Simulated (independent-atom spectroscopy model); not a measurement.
Model calculation of the refractive index n = 1 − δ + i β from Henke atomic scattering factors, independent atoms; the tables cover 30 eV to 30 keV.

The intended calculation: Nb₃Ni₂₀B₆, density 8.67 g/cm³, photon energy 12398.4 eV.

Problem. This was typed. What does the program do?

```yaml
formula: Nb3Ni20B6
density: 8.67   # g/cm3
photon_energy: 12.3984   # eV
```

Solution. It refuses the input: photon energy outside the tables. The energy was typed in keV where eV is read. The sound input gives δ = 1.100e-05 and β = 6.858e-07.
